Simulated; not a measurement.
The relaxed structure here is a generated cell of TiB2: the first start was made by placing the elements on the sites of a structure type, and the end was not matched to a known phase here, so it may be hypothetical. Known forms of TiB2 include space group No. 191.

One stationary structure of TiB2. The numbers are results of r2SCAN (plane waves to 500 eV, PAW, scalar-relativistic), not measurements.

```
CELL_PARAMETERS angstrom
     -1.69821     2.12175     2.34578
      1.69821    -2.12175     2.34578
      1.69821     2.12175    -2.34578
ATOMIC_POSITIONS crystal
  Ti 0.00000 0.00000 0.00000
  B  0.33075 0.83075 0.50000
  B  0.66925 0.16925 0.50000
```

### Question
Determine the symmetry and give the standard cell with its independent sites.

### Answer
Space group Immm (No. 71); a = 3.396 Å, b = 4.244 Å, c = 4.692 Å, α = 90.00°, β = 90.00°, γ = 90.00°

| atom | site | symmetry | x | y | z |
|---|---|---|---|---|---|
| Ti | 2a | mmm | 0.0000 | 0.0000 | 0.0000 |
| B | 4j | mm2 | 0.0000 | 0.5000 | 0.1692 |

### Question
Give the shortest distances between elements (the closest pairs, up to four, under 3.6 Å).

### Answer
B–B 1.59 Å; B–Ti 2.27 Å; Ti–Ti 3.40 Å.

```json
{
 "volume_per_atom": "11.27 Å³",
 "band_gap": "no gap (metallic)",
 "Density of states at the Fermi level": "about 0.39 states/eV/atom (0.05 eV Fermi–Dirac broadening, 17×17×17 k-mesh)"
}
```

No spin polarisation in the result.

The run could not lower the symmetry of its start; a shaken copy of this end point relaxes with r2SCAN to I4₁/amd (No. 141), 1.39 eV/atom lower.
